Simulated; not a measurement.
Computed with an electronic-structure code, DFT PBE, scalar-relativistic, plane waves, PAW. All cells share a 420 eV cutoff and Γ-centred k meshes spaced at most about 0.3 Å⁻¹ (about 0.25 or finer for metals, 2π included). No spin polarisation.

The zero of energy is the elements' standard structures at the same level; no fitted shifts are applied.

Temperature and zero-point effects are left out.

The competitors are the elements and 8 reference phases of this chemical system (from databases or known types: Ba3Ca, Ba3Na, BaCa, BaCa3, BaNa, BaNa2, Na3Ca, NaCa3), relaxed at the same level; other known phases may be missing.

Question: Suggest a crystal containing Ba, Na and Ca that lies within 0.1 eV/atom of the hull of database phases or under it, and is metallic.

Answer: BaNaCa2, space group P-6m2 (No. 187), at 0.069 eV/atom against the elements, with no gap on its mesh. Na is surrounded by 6 Ca at 3.86 Å and 6 Na at 4.05 Å; Ba has 6 Ba at 4.05 Å and 6 Ca at 4.15 Å; Ca is surrounded by 3 Na at 3.86 Å, 6 Ca at 4.05 Å and 3 Ba at 4.15 Å.

Space group P-6m2 (No. 187). a = 4.048 Å, b = 4.048 Å, c = 12.988 Å, α = 90.00°, β = 90.00°, γ = 120.00°
| atom | site | symmetry | x | y | z |
| --- | --- | --- | --- | --- | --- |
| Na | 1a | -6m2 | 0.0000 | 0.0000 | 0.0000 |
| Ba | 1b | -6m2 | 0.0000 | 0.0000 | 0.5000 |
| Ca | 2i | 3m. | 0.6667 | 0.3333 | 0.7638 |

The lowest competing mixture:

| phase | space group | source | share of atoms | ΔE_f (eV/atom) |
| --- | --- | --- | --- | --- |
| Ca | - | element | 0.5000 | 0.000 |
| BaNa | Fd-3m (No. 227) | Materials Project | 0.5000 | -0.025 |

The candidate lies 82 meV/atom above it. The candidate matches no cell in the subsets of the Crystallography Open Database and the Materials Project at hand. It is metastable at best. Whether it is a true minimum wasn't tested by phonons. The answer needn't be unique; the calculation gave this one.
